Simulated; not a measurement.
The relaxed structure here is a generated cell of TaP: the first start was made by placing the elements on the sites of a structure type, and the end was not matched to a known phase here, so it may be hypothetical.

One stationary structure of TaP. All values below come from PBEsol (plane waves to 420 eV, PAW, scalar-relativistic).

```
CELL_PARAMETERS angstrom
      5.26514     3.03983     1.09915
     -5.26514     3.03983     1.09915
      0.00000    -6.07966     1.09915
ATOMIC_POSITIONS crystal
  Ta 0.30080 0.00279 0.00279
  Ta 0.00279 0.30080 0.00279
  Ta 0.00279 0.00279 0.30080
  P  0.39430 0.70627 0.70627
  P  0.70627 0.39430 0.70627
  P  0.70627 0.70627 0.39430
```

Determine the symmetry and give the standard cell with its independent sites.

Space group R3m, hexagonal axes (No. 160); a = 10.530 Å, b = 10.530 Å, c = 3.297 Å, α = 90.00°, β = 90.00°, γ = 120.00°

```json
[
 {"atom": "Ta", "site": "9b", "symmetry": ".m", "x": "0.1987", "y": "0.0993", "z": "0.1021"},
 {"atom": "P", "site": "9b", "symmetry": ".m", "x": "0.1040", "y": "0.2080", "z": "0.6023"}
]
```

This is the AFLOW prototype AB_hR6_160_b_b (B13, as in NiS).

Give the shortest distances between elements (the closest pairs, up to four, under 3.6 Å).

P–Ta 2.43 Å; Ta–Ta 3.14 Å; P–P 3.29 Å.

| Quantity | Result |
|---|---|
| Volume per atom | 17.59 Å³ |
| Density | 10.00 g/cm³ |
| Band gap | zero (metallic) |
| Density of states at the Fermi level | about 0.24 states/eV/atom (0.05 eV Fermi–Dirac broadening, 15×15×15 k-mesh) |

No spin polarisation in the result.

The run could not lower the symmetry of its start; a shaken copy of this end point relaxes with PBEsol to P-6m2 (No. 187), 0.60 eV/atom lower.
